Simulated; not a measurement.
Input file for the unnamed code:

Unnamed-code input:
```yaml
crystal:
  lattice:
    - [4.4697492805, 0.0, 0.0]
    - [0.0, 4.4697492805, 0.0]
    - [0.0, 0.0, 4.4697492805]
  atoms:
    - { symbol: Mn, position: [0.3629680256, 0.1370319744, 0.8629680256] }
    - { symbol: Mn, position: [0.1370319744, 0.8629680256, 0.3629680256] }
    - { symbol: Mn, position: [0.8629680256, 0.3629680256, 0.1370319744] }
    - { symbol: Mn, position: [0.6370319744, 0.6370319744, 0.6370319744] }
    - { symbol: Si, position: [0.6545879883, 0.8454120117, 0.1545879883] }
    - { symbol: Si, position: [0.8454120117, 0.1545879883, 0.6545879883] }
    - { symbol: Si, position: [0.1545879883, 0.6545879883, 0.8454120117] }
    - { symbol: Si, position: [0.3454120117, 0.3454120117, 0.3454120117] }
kpoints:
  mp_grid: { grid: [9, 9, 9] }
  band_path:
    path:
      - [[0.0, 0.0, 0.0], [0.0, 0.5, 0.0], [0.5, 0.5, 0.0], [0.0, 0.0, 0.0], [0.5, 0.5, 0.5], [0.0, 0.5, 0.0]]  # Γ-X-M-Γ-R-X
      - [[0.5, 0.5, 0.5], [0.5, 0.5, 0.0], [0.5, 0.0, 0.0]]  # R-M-X_1
    npoints: 16
basis: { xc_grid: 2 }
hamiltonian:
  xc: pbesol
  pseudopotentials: { kind: paw }
magnetization: { spin_polarized: true }
scf:
  n_extra_bands: 19
  convergence: { dr2_threshold: 0.0000000001 }
  occupations: { method: gaussian, width: 0.05 }
checkpoint: { write: metal.run }
output:
  forces: true
  stress: true
  eigenvalues: true
  cutoff_correction: 700 eV
  dos:
    e_range: [-15.0, 12.0]
    de: 0.05
    nscf_kmesh: { grid: [14, 14, 14] }
    projected: { site_lists: { cell: [Mn, Si] } }
```

Output (shortened):

```
Pseudopotentials: kind: paw
Pseudopotential: Mn, paw, valence charge 15
Pseudopotential: Si, paw, valence charge 4
Functional definition: PBEsol
Crystal: 8 atoms, lattice volume = 89.300 Å³
Basis set: ecut = 420 eV, 1743 PW (Γ), exchange–correlation on 60×60×60 points (8 copies of the dense FFT grid, shifted against one another)
Bands: 57, of which v1, the nominal top of the filled ones, is band 38 counted from 1 (37 counted from 0)
Symmetry: 12 space group operations
Space group: P213 (ITA 198), of the structure as read, at distance tolerance 4.5e-5 Å
k-points: 45 of 729 (time reversal used)
PAW frozen core: Mn, regenerated for the run's functional, and the local potential with it
PAW frozen core: Si, regenerated for the run's functional, and the local potential with it
Initial density: superposition of atomic densities (chi_scale 0.1, normalization cell)
Initial wavefunctions: pseudopotential atomic-orbital guess
Eigensolver: davidson
Functional: x = pbesol(κ = 0.804, μ = 0.12345679012345678), c = pbesol(β = 0.046)
SCF iter   1: F=—  HF=-17954.022182 eV  |F-HF|=—  |Δ(HF+E_count)|=         —  Δρ=7.69e-2 (↑7.69e-2 ↓4.21e-2)  dr2=8.39e0  dr2_m=4.21e-1  M=2.458 μB ∫|m|=2.731 μB  β_m=0.30  ethr=3.10e-3  ⟨swp⟩=5.6  Hψ=19763  notcnv=0  defer=171
Mixer restart at iter 1: flushing history
all-band conjugate gradients solve this SCF's bands
preconditioner: auto → Kerker (q_TF=auto, 2.656 Å⁻¹)
spin=Collinear: Kerker preconditioning applied to the charge; magnetization (m = ρ↑ − ρ↓) channel mixes plain (no charge-response kernel on spin).
SCF iter   2: F=—  HF=-17955.959734 eV  |F-HF|=—  |Δ(HF+E_count)|=    1.94e0  Δρ=2.85e-2 (↑2.63e-2 ↓2.85e-2)  dr2=1.17e0  dr2_m=2.90e-1  M=3.738 μB ∫|m|=4.124 μB  β_m=0.33  ethr=3.10e-3  ⟨swp⟩=3.7  Hψ=9981  notcnv=0  defer=1139
SCF iter   3: F=—  HF=-17960.214854 eV  |F-HF|=—  |Δ(HF+E_count)|=    4.26e0  Δρ=2.63e-2 (↑2.63e-2 ↓1.77e-2)  dr2=9.44e-1  dr2_m=2.22e-1  M=3.895 μB ∫|m|=4.328 μB  β_m=0.66  ethr=1.53e-3  ⟨swp⟩=2.0  Hψ=5635  notcnv=0  defer=1139
SCF iter   4: F=—  HF=-17965.447339 eV  |F-HF|=—  |Δ(HF+E_count)|=    5.23e0  Δρ=9.71e-3 (↑9.71e-3 ↓7.38e-3)  dr2=4.21e-1  dr2_m=4.39e-3  M=3.676 μB ∫|m|=4.164 μB  β_m=0.83  ethr=1.24e-3  ⟨swp⟩=3.0  Hψ=8178  notcnv=0  defer=1139
SCF iter   5: F=—  HF=-17965.437187 eV  |F-HF|=—  |Δ(HF+E_count)|=   1.02e-2  Δρ=5.80e-3 (↑5.80e-3 ↓3.46e-3)  dr2=5.48e-2  dr2_m=1.88e-3  M=3.475 μB ∫|m|=3.956 μB  β_m=0.92  ethr=5.54e-4  ⟨swp⟩=2.5  Hψ=8528  notcnv=0  defer=1138
SCF iter   6: F=—  HF=-17965.489703 eV  |F-HF|=—  |Δ(HF+E_count)|=   5.25e-2  Δρ=4.79e-3 (↑4.79e-3 ↓2.82e-3)  dr2=4.45e-2  dr2_m=8.78e-4  M=3.517 μB ∫|m|=3.999 μB  β_m=0.96  ethr=7.22e-5  ⟨swp⟩=2.0  Hψ=5681  notcnv=0  defer=1138
SCF iter   7: F=—  HF=-17965.491407 eV  |F-HF|=—  |Δ(HF+E_count)|=   1.70e-3  Δρ=1.21e-3 (↑1.21e-3 ↓2.26e-4)  dr2=1.52e-3  dr2_m=3.05e-4  M=3.565 μB ∫|m|=4.054 μB  β_m=0.84  ethr=5.85e-5  ⟨swp⟩=2.0  Hψ=6695  notcnv=0  defer=1138
SCF iter   8: F=—  HF=-17965.491708 eV  |F-HF|=—  |Δ(HF+E_count)|=   3.01e-4  Δρ=6.97e-4 (↑6.97e-4 ↓2.05e-4)  dr2=2.76e-4  dr2_m=1.56e-4  M=3.566 μB ∫|m|=4.055 μB  β_m=0.92  ethr=2.00e-6  ⟨swp⟩=2.2  Hψ=6640  notcnv=0  defer=1138
SCF iter  14: F=-17965.491749 eV  HF=-17965.491749 eV  |F-HF|=1.82e-11  |Δ(HF+E_count)|=  7.28e-12  Δρ=5.32e-8 (↑4.64e-8 ↓5.32e-8)  dr2=6.42e-12  dr2_m=2.20e-14  M=3.565 μB ∫|m|=4.052 μB  ethr=1.00e-12  ⟨swp⟩=8.6  Hψ=25035  notcnv=0
SCF 1 converged in 14 iterations: F = -17965.491749 eV  dr2 = 6.42e-12
NSCF: frozen V_eff on 114 k-points
NSCF: frozen V_eff on 176 k-points
SCF converged after 14 iterations
Magnetization: 3.5648 μB (39.7824 up, 36.2176 down)
Absolute magnetization: 4.0526 μB (∫|ρ↑−ρ↓|, with the PAW one-centre terms)
Spin contamination: 0.0502 ħ² per cell (⟨S²⟩ above its minimum at these occupations)
Per-site moments (μB) at R_I (Å): [(0.8872214196049936, 0.9312901154762087), (0.8872214196049931, 0.9312901154762087), (0.8872214196049938, 0.9312901154762087), (0.8872214196049932, 0.9312901154762088), (-0.030613730515266176, 0.9312901154762087), (-0.030613730515265947, 0.9312901154762087), (-0.03061373051526651, 0.9312901154762087), (-0.030613730515266193, 0.9312901154762088)]
Free energy (F): -17965.491749 eV
Harris-Foulkes:  -17965.491749 eV  (|F-HF|=1.82e-11)
Internal energy: -17965.483934 eV  (E = F + TS)
E sigma→0 (E₀):  -17965.487841 eV
Entropy (-TS):   -0.007816 eV (-0.977 meV/atom)
Estimated correction to a cutoff of 700 eV: -0.006744 eV
Fermi energy:    16.531026 eV
--- Per-component energies (eV) ---
  E_band       = -678.474590
  E_kinetic    = 1428.568404
  E_local      = -8418.131027  (includes V_loc(G=0)·N_el)
  E_nonlocal   = 1057.246927
  E_hartree    = 3620.659764
  E_xc         = -691.427180
  E_vxc        = -795.745993  (∫ρ·V_xc dr)
  E_paw        = -7070.603703  (= ΣΔE_a)
  E_vpaw       = -1191.732702  (= ΣTr[D̂ρ^β])
  E_aug_tail   = -0.000014  (compensation charges beyond the density's cutoff)
  E_ewald      = -7892.601948
  E_core_change = 0.804844  (= ΣΔE_core)
  E_smearing   = -0.007816  (= −TS)
  E_closure    = 0.000000  (closes the sum)
  Σ components = -17965.491749   (vs F -17965.491749, Δ=0.00e0)
  [band-id]    e_kinetic+e_local+e_nonlocal+2·e_hartree+e_vxc+e_vpaw+e_augmentation_tail = -678.474876   (vs E_band -678.474590, Δ=-2.86e-4)
--- Forces (eV/Å), atoms counted from 1 ---
  atom   1  Mn    -0.00000812     0.00000812    -0.00000812
  atom   2  Mn     0.00000812    -0.00000812    -0.00000812
  atom   3  Mn    -0.00000812    -0.00000812     0.00000812
  atom   4  Mn     0.00000812     0.00000812     0.00000812
  atom   5  Si    -0.00005008     0.00005008    -0.00005008
  atom   6  Si     0.00005008    -0.00005008    -0.00005008
  atom   7  Si    -0.00005008    -0.00005008     0.00005008
  atom   8  Si     0.00005008     0.00005008     0.00005008
  max |Σ_I F_I| component: 7.40e-17 eV/Å
--- Stress (GPa, compression-positive) ---
        0.000001       0.000000       0.000000
        0.000000       0.000001       0.000000
        0.000000       0.000000       0.000001
  P = ⅓ Tr σ = 0.0000 GPa (0.000 kbar)
  The stress holds the Pulay correction. Without it, at fixed plane waves, as pw.x and ABINIT print it: P = -0.0466 GPa
  The stress includes an estimate of the error left by incomplete SCF convergence (largest component 0.0001 GPa).
--- Band table (eV; the first three rows and the last of 90) ---
  k-point 0 ↑: bands = ["-62.6067", "-62.5752", "-62.5752", "-62.5752", "-31.5966", "-31.5966", "-31.5966", "-31.5124", "-31.5124", "-31.5124", "-31.5113", "-31.5113", "-31.4243", "-31.4243", "-31.4243", "-31.3612", "3.4389", "8.6111", "8.6111", "8.6111", "11.5321", "11.5321", "11.5321", "12.9347", "12.9347", "12.9347", "13.4943", "13.7418", "13.7418", "14.0121", "14.0121", "14.0121", "14.5879", "14.5879", "14.5879", "16.2744", "16.2744", "16.2744", "16.3622", "16.3622", "17.4450", "17.4450", "17.4450", "19.7851", "19.7851", "19.7851", "20.4555", "20.4555", "20.9567", "20.9567", "20.9567", "22.3671", "23.6412", "23.6412", "23.6412", "25.0582", "25.0582"]
  k-point 1 ↑: bands = ["-62.6060", "-62.5784", "-62.5750", "-62.5730", "-31.6087", "-31.5993", "-31.5823", "-31.5223", "-31.5181", "-31.5087", "-31.5075", "-31.5013", "-31.4255", "-31.4249", "-31.4221", "-31.3632", "3.5310", "7.9877", "8.6600", "9.1034", "11.0985", "11.5918", "11.9859", "12.4238", "12.7315", "13.4756", "13.4804", "13.7456", "13.8342", "13.9979", "14.0274", "14.0482", "14.4472", "14.5859", "14.7879", "16.1279", "16.1441", "16.3374", "16.3640", "16.4779", "17.2469", "17.4090", "17.7017", "19.4209", "19.6138", "19.8665", "20.0490", "20.5985", "21.0961", "21.1984", "21.2006", "22.6401", "22.9490", "23.9238", "24.2878", "24.6536", "24.6840"]
  k-point 2 ↑: bands = ["-62.6039", "-62.5824", "-62.5744", "-62.5718", "-31.6174", "-31.6058", "-31.5669", "-31.5292", "-31.5251", "-31.5066", "-31.5020", "-31.4914", "-31.4265", "-31.4265", "-31.4181", "-31.3689", "3.8045", "7.2248", "8.8042", "9.5134", "10.7650", "11.7269", "11.9793", "12.3647", "12.4611", "13.2833", "13.8009", "13.8841", "13.9748", "14.0017", "14.0837", "14.0921", "14.4951", "14.5468", "14.9258", "15.8585", "16.0414", "16.2589", "16.3735", "16.6209", "17.0691", "17.3044", "18.0914", "19.1259", "19.3043", "19.5477", "19.7624", "20.8412", "21.3408", "21.4138", "21.7908", "22.7239", "23.0638", "23.7241", "23.9039", "24.1588", "24.8056"]
  k-point 44 ↓: bands = ["-61.5781", "-61.5775", "-61.5732", "-61.5728", "-30.6874", "-30.6857", "-30.6745", "-30.6725", "-30.4984", "-30.4960", "-30.4799", "-30.4773", "-30.3802", "-30.3793", "-30.3727", "-30.3719", "7.0755", "7.2610", "7.6926", "7.8557", "9.9696", "10.1191", "10.6979", "10.8361", "14.0605", "14.1552", "14.2071", "14.3545", "14.4499", "14.5887", "14.6084", "14.6615", "16.3248", "16.4337", "16.6033", "16.6057", "16.6734", "16.6973", "16.7576", "16.7630", "17.7715", "17.7914", "18.0471", "18.0868", "21.4652", "21.6939", "22.1833", "22.7242", "22.7935", "22.9744", "23.2563", "23.2788", "24.1469", "24.4239", "25.3971", "25.5579", "26.6237"]
  band table: 57 of 57 bands, residual norms ≤ 1.0e-3 eV
```

Cost: around 2.8 core-minutes (rough) on shared cores.

Space group P2_13. Symmetry was held in the PBEsol relaxation. Magnetic state: ferromagnetic, chosen from 4 collinear starts compared on coarse meshes (ties went to the first, and starts can fall back to one state), not a proven ground state. Textbook magnetic order: helical. The run started spin-polarised, from site moments not listed in the input above, and ended ferromagnetic.

Potentials: the later of the program's two PAW sets.

The unnamed code is a plane-wave DFT program.
